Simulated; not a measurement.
The elements of this relaxed trial crystal are hidden behind letters.

```
lattice vectors (Å)
   2.9162    0.0000    0.0000
  -1.4581    2.5255    0.0000
   0.0000    0.0000    5.4540
fractional positions
X 0.6667 0.3333 0.0000
Z 0.3333 0.6667 0.2565
Z 0.3333 0.6667 0.7435
```

Theory: DFT PBE, scalar-relativistic, plane waves, PAW. Cutoff 420 eV, Γ-centred 18×18×8 mesh (3-atom cell), Gaussian smearing of 0.10 eV, no spin polarisation.

```
Space group                                : P-6m2 (No. 187)
Conventional cell                          : a = 2.916 Å, c = 5.454 Å
Volume per atom                            : 13.39 Å³
Density                                    : 16.58 g/cm³
Energy over the elements                   : −0.18 eV/atom
Gap on the 18×18×8 mesh of the 3-atom cell : 0 eV (a metal)
```

Energies are uncorrected and count from the elements' standard states at the same level.

Q: X is a p-block element of period 2 and Z is a d-block element of period 6. Which elements are they?

A: X = B, Z = Pt, so the formula is BPt2. Density times volume gives a mean mass of 16.58 × 13.39/1.6605 = 133.7 u per atom, and this set has 133.7 u. Around B lie 6 Pt at 2.19 Å; Pt is surrounded by 3 B at 2.19 Å and 8 Pt at 2.66–2.92 Å. 

Spin–orbit coupling, which can matter for Pt, is left out. The cell is a metal run without spin; a magnetic state may lie lower. Symmetry constrained the relaxation, so the result can be a saddle point.

Wall-clock times with 3 atoms in the input, where recorded: PBE single point, 1.7 s; PBE cell relaxation, 33 s. They ran on one thread of Arm Neoverse V2. Launch command: `dft run input.yaml --threads 1 --pin off --max-ram 3072MiB --backend cpu --events-out ev --progress --plain --runs-dir out`. This isn't a like-for-like benchmark. The hosts were shared, so the times are rough. The program was a development build.
